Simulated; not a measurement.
hypothetical TaAs (CsCl type)

```
TaAs
1.0
    6.35623     0.00000     0.00000
    0.00000     3.17812     0.00000
    0.00000     0.00000     3.17812
Ta As
2 2
Direct
  0.00000   0.00000   0.00000
  0.50000   0.00000   0.00000
  0.25000   0.50000   0.50000
  0.75000   0.50000   0.50000
```

The atoms are displaced by Q × the pattern below (from a DFPT mode at X = (0.5, 0.0, 0.0), largest move 1; Q in Å), at fixed cell. (q is in reciprocal vectors of the primitive cell; the cell shown is doubled to hold the pattern.)

```
atom       x      y      z
----  ------  -----  -----
As3    1.000  0.000  0.000
As4   -1.000  0.000  0.000
```

Atoms not listed stay in place.

Computed with PBEsol (plane waves to 420 eV, PAW, scalar-relativistic). k mesh 8×15×15 (Γ-centred), Fermi-Dirac smearing 0.05 eV. Energies are smeared free energies. With partly filled bands, energies and forces of such displacements shift with the k mesh and the smearing. Spin-orbit coupling is left out, though Ta is heavy. TaAs is run without spin polarisation. TaAs was placed on the CsCl prototype; in this space group it isn't among the measured cells at hand, so it is a hypothetical phase, unless it forms under other conditions. TaAs was relaxed with its symmetry unable to fall. ΔE is measured from the undisplaced structure. The last digit holds for this mesh only.

```tsv
Q (Å)	ΔE (meV/cell)
-0.1000	126.8
-0.0833	87.9
-0.0667	56.1
-0.0500	withheld
-0.0333	14.0
-0.0167	3.5
0.0000	0.0
0.0167	3.5
0.0333	14.0
0.0500	withheld
0.0667	56.1
0.0833	87.9
0.1000	126.8
```

Task: Fit an even polynomial form (powers 2, 4) to the given rows and predict ΔE at Q = 0.0500.

Result: Least squares on the 11 given rows: ΔE = (12590)·Q² + (9403)·Q⁴, in meV/cell with Q in Å; root-mean-square residual 0.06 meV/cell. At 0.0500 the fit gives 31.5 meV/cell; the calculation gives 31.5 meV/cell, the same to the digits shown. The quadratic term alone would give 31.5 meV/cell.

(For displaced atoms, the force is minus the slope of the energy, and its curvature is a force constant, which sets phonon frequencies.)
